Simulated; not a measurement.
## Sc$_{5}$Pb$_{3}$: reading a single point

```yaml
crystal:
  lattice:
    - [8.57611, 0.00000, 0.00000]
    - [-4.28805, 7.42713, 0.00000]
    - [0.00000, 0.00000, 6.23735]
  atoms:
    - { symbol: Sc, position: [0.33330, 0.66670, 0.00000] }
    - { symbol: Sc, position: [0.66660, 0.33330, 0.50000] }
    - { symbol: Sc, position: [0.66670, 0.33330, 0.00000] }
    - { symbol: Sc, position: [0.33340, 0.66670, 0.50000] }
    - { symbol: Pb, position: [0.60600, 0.00000, 0.25000] }
    - { symbol: Pb, position: [0.60600, 0.60600, 0.75000] }
    - { symbol: Pb, position: [0.00000, 0.60600, 0.25000] }
    - { symbol: Pb, position: [0.39400, 0.00000, 0.75000] }
    - { symbol: Pb, position: [0.39400, 0.39400, 0.25000] }
    - { symbol: Pb, position: [0.00000, 0.39400, 0.75000] }
    - { symbol: Sc, position: [0.24000, 0.00000, 0.25000] }
    - { symbol: Sc, position: [0.24000, 0.24000, 0.75000] }
    - { symbol: Sc, position: [0.00000, 0.24000, 0.25000] }
    - { symbol: Sc, position: [0.76000, 0.00000, 0.75000] }
    - { symbol: Sc, position: [0.76000, 0.76000, 0.25000] }
    - { symbol: Sc, position: [0.00000, 0.76000, 0.75000] }
```

Single point with PBE, no spin polarisation. Cutoff 420 eV, PAW datasets, 5×5×6 Γ-centred k mesh, fermi-dirac filling (width 0.0211 eV).

Problem. Is it stable against the elements?

Solution. -0.47 eV an atom against the elements' usual phases (free molecules for gases, crystals otherwise, with no correction for O₂ or N₂), so it is bound against them; other compounds may still compete. Relaxing would lower it.

Problem. Is there a gap?

Solution. It is a metal, with about 12 states/eV a cell as the mean within 0.25 eV of the Fermi level, mostly Sc d (89 %).

Problem. Give the Bader charges.

Solution. Bader charges in e: Sc +1.14 to +1.26, Pb -1.98. In the mean Sc gives up most and Pb takes most.

Problem. Describe some of the short contacts.

Solution. Pb–Sc at 2.95 Å: least valence density 0.20 e/Å³ and ELF 0.22 there. Sc–Sc at 3.12 Å: least valence density 0.12 e/Å³ and ELF 0.15 there. Both are smooth PAW fields, read partly inside the augmentation spheres.

Problem. Is the cell too large or too small?

Solution. The pressure is -0.5 GPa (compression positive), so with the atoms held at these fractions the cell would first shrink.

Problem. Where is the largest force?

Solution. The largest is on Sc11 (and as large on other atoms): 0.23 eV/Å, components (-0.23, 0.00, 0.00). It makes 83° with the line to a nearest neighbour, Pb9 at 2.95 Å.

Origin: a database entry at a rescaled volume.

The run behind this (16 atoms in its input) took 2.6 min (wall time) on one thread (processor not recorded). The program was a development build.
